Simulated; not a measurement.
**Calculated Nb-93 NMR of the central transition for KNbF6**

Cell: a Materials Project structure (computed, not necessarily an observed phase), atoms as given.

Space group P-4c2 (No. 116); a = 5.3531, c = 10.0604 Å.

```
site  Wyckoff  site symmetry       x       y       z
   K       2d           -4..  0.5000  0.5000  0.5000
  Nb       2a           2.22  0.0000  0.0000  0.2500
  F5       4f            ..2  0.7423  0.2577  0.2500
  F9       8j              1  0.1714  0.1917  0.3858
```

One atom of each set is listed.

Method: Kohn–Sham DFT, r2SCAN, plane waves and PAW, scalar-relativistic, 500 eV cutoff, Γ-centred 5×5×3 k-points, Fermi–Dirac smearing 0.02 eV.

Nb-93 has I = 9/2 and Q = -320.0 mb (Pyykkö 2018); at 16.4 T its Larmor frequency is ν₀ = 171.4 MHz (from the bare nuclear moment; shielding lowers the observed one by a per cent or two). Only the quadrupole interaction is simulated: positions count from each site's isotropic chemical shift, and J coupling is left out, as are shift anisotropy and dipolar coupling, which fast spinning averages.

(1) Give C_Q, η, the quadrupolar product P_Q = |C_Q|(1 + η²/3)^½, the second-order isotropic shift and the breadth of the pattern (fast magic-angle spinning) for each Nb site.

Answers

(1) 

```
site         first shell  C_Q (MHz)     η  P_Q (MHz)  δ_QIS (ppm)  breadth (kHz)
  Nb  6 F at 1.94–1.95 Å       6.73  0.83       7.47        -2.64           1.02
```

δ_QIS = −(ν_Q²/30ν₀²)[I(I+1) − 3/4](1 + η²/3) × 10⁶ ppm with ν_Q = 3|C_Q|/[2I(2I−1)]; it falls as 1/B₀² in ppm, and the breadth as 1/B₀ in kHz.

At this cell the r2SCAN pressure is -5 GPa, so with r2SCAN the cell would shrink if it were relaxed. The entry's cell may itself be off. The largest force is 1.0 eV/Å, so the atoms aren't at the calculated equilibrium and relaxing them would move these values. Without spin–orbit coupling (the program notes it for Nb) the gradients can shift by some per cent, and by up to a factor of two, as the program warns.

Time and hardware: the run behind this (16 atoms in its input) took 49 s (wall time) on one thread of Intel Xeon Platinum 8488C (Sapphire Rapids). The command was `dft run input.yaml --threads 1 --pin off --max-ram 2560MiB --backend cpu --events-out ev --progress --plain --runs-dir out`. The host was shared, and the program was a development build.
